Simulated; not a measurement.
# How far is this BiTe₃ from the hull?

Theory: DFT PBE, scalar-relativistic, plane waves, PAW. Settings: cutoff 420 eV, Γ-centred meshes spaced at most about 0.3 Å⁻¹, and about 0.25 Å⁻¹ or finer for metals (2π included), Gaussian smearing. No spin polarisation.

Formation energies are uncorrected and refer to the elements' standard structures at the same level.

All energies are static (0 K, no zero-point motion). Weakly bound directions are ill-defined at this level, which has no dispersion term (Bi2Te3 R-3m). These runs have no spin–orbit coupling, which can matter for Bi and Te. In BiTe3 P6/mmm an odd number of electrons in the primitive cell allows no gap without spin; a larger cell or a magnetic state could open one. The reference form of Te is held partly by dispersion forces, which this level lacks.

The competitors are the elements and 6 reference phases of this chemical system (from databases or known types: Bi2Te, Bi2Te3, Bi4Te3, Bi8Te9, BiTe, BiTe3), relaxed at the same level; other known phases may be missing.

The candidate was reached from: random cell.

```cif
data_structure
_symmetry_space_group_name_H-M 'P6/mmm'
_symmetry_Int_Tables_number 191
_cell_length_a 5.6390
_cell_length_b 5.6390
_cell_length_c 5.9527
_cell_angle_alpha 90.000
_cell_angle_beta 90.000
_cell_angle_gamma 120.000
_cell_volume 163.93
loop_
_atom_site_label
_atom_site_type_symbol
_atom_site_symmetry_multiplicity
_atom_site_Wyckoff_symbol
_atom_site_fract_x
_atom_site_fract_y
_atom_site_fract_z
_atom_site_occupancy
Bi1 Bi 1 a 0.00000 0.00000 0.00000 1
Te1 Te 1 b 0.00000 0.00000 0.50000 1
Te2 Te 2 d 0.33333 0.66667 0.50000 1
```

The lowest competing mixture at this composition:

```csv
phase,space group,source,share of atoms,ΔE_f (eV/atom)
Te,-,element,0.3750,0.000
Bi2Te3,R-3m (No. 166),COD,0.6250,-0.241
```

Task: What are the hull's energy here, the candidate's formation energy and its margin?

Result: The hull lies at -0.151 eV/atom, the weighted sum of the last column. The candidate has 0.618 eV/atom, which is 0.77 eV/atom above it. The candidate matches no cell in the subsets of the Crystallography Open Database and the Materials Project at hand. The margin is far too high for a likely synthesis.
